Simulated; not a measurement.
Hg:
```xyz
1
Lattice="2.0700 1.1951 1.9785 -2.0700 1.1951 1.9785 0.0000 -2.3903 1.9785" Properties=species:S:1:pos:R:3 pbc="T T T"
Hg     0.0000     0.0000     0.0000
```

Relaxed with PBE. Special points in fractions of this cell's reciprocal vectors: Γ (0.000, 0.000, 0.000); T (0.500, 0.500, 0.500); H2 (0.590, 0.410, 0.500); H0 (0.500, -0.410, 0.410); L (0.500, 0.000, 0.000); S0 (0.455, -0.455, 0.000); S2 (0.545, 0.000, 0.455); F (0.500, 0.000, 0.500).

**Question.** List the band energies nearest the Fermi level at these points for the unnamed program at the PBE level (PAW).

**Answer.** In eV from the Fermi level; about four levels below and three above (degenerate sets whole), none deeper than 8.9 eV; … stands for higher levels left out; points with the same levels are listed once.

| k | below | above |
|---|---|---|
| Γ | -7.50 -7.50 -5.86 -5.86 -5.82 | 9.65 9.65 … |
| T | -7.02 -7.02 -5.31 -5.31 | 2.92 3.31 … |
| H2 | -7.01 -6.91 -5.55 -5.38 | 2.01 3.24 5.15 |
| L | -6.23 -5.81 -2.81 -1.27 | 12.08 … |
| S0 | -6.23 -6.21 -5.40 -0.22 | 1.16 2.64 … |
| F | -7.20 -6.23 -6.21 -5.32 | 0.24 1.01 2.45 |

Space group R-3m (simple rhombohedral). The cell was relaxed with PBE under the symmetry of its start. The substance is a gas or liquid at ambient conditions; the relaxation started from the measured cell of its solid. PBE made the volume 27 % larger than measured and changed the shape strongly: the cell is shorter along the threefold axis and much wider across it. The levels belong to this distorted PBE cell, not to solid mercury at its measured geometry. Scalar-relativistic: spin–orbit coupling is off unless named, which matters more the heavier the elements.

Potentials: the later of the program's two PAW sets.
